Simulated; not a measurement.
W₂CH₂O₂:
```yaml
crystal:
  lattice:
    - [2.87756, 0.00000, 0.00000]
    - [-1.43878, 2.49204, 0.00000]
    - [0.00000, 0.00000, 42.00000]
  atoms:
    - { symbol: H, position: [0.33333, 0.66667, 0.40924] }
    - { symbol: O, position: [0.33333, 0.66667, 0.43246] }
    - { symbol: W, position: [0.66667, 0.33333, 0.46767] }
    - { symbol: C, position: [0.00000, 0.00000, 0.50000] }
    - { symbol: W, position: [0.33333, 0.66667, 0.53233] }
    - { symbol: O, position: [0.66667, 0.33333, 0.56754] }
    - { symbol: H, position: [0.66667, 0.33333, 0.59076] }
```
The layer is periodic in x and y and isolated along z.

Relaxed with r²SCAN+D4.

Tabulate the total density of states from the unnamed program at the r²SCAN+D4 level (PAW).

States/eV per cell of 7 atoms, means over 0.25 eV bins, energy of the bin centre from the Fermi level.

```
E (eV)  total
------  -----
-7.85    2.23
-7.60    1.13
-7.35    1.53
-7.10    3.04
-6.85    3.91
-6.60    7.29
-6.35    6.90
-6.10    7.78
-5.85    3.90
-5.60    1.11
-5.35    1.35
-5.10    0.99
-4.85    0.80
-4.60    0.72
-4.35    0.75
-4.10    0.99
-3.85    2.59
-3.60    1.77
-3.35    0.95
-3.10    0.72
-2.85    0.56
-2.60    0.76
-2.35    1.41
-2.10    1.08
-1.85    0.94
-1.60    1.60
-1.35    2.32
-1.10    2.16
-0.85    2.14
-0.60    1.33
-0.35    1.33
-0.10    3.03
0.15     3.74
0.40     3.14
0.65     2.54
0.90     2.35
1.15     2.75
1.40     3.13
1.65     4.01
1.90     5.64
2.15     2.96
```

Space group P-3m1 (M2XT2 MXene (fcc sites)-type). The layer was typed in or built on a layer type; whether it exists free-standing was not checked. The r²SCAN+D4 relaxation kept the symmetry of its start; whether a distortion lowers the energy is not shown. The run is not spin-polarised. No Hubbard U is applied. Scalar-relativistic: spin–orbit coupling is off unless named, which matters more the heavier the elements.

Potentials: the later of the program's two PAW sets.
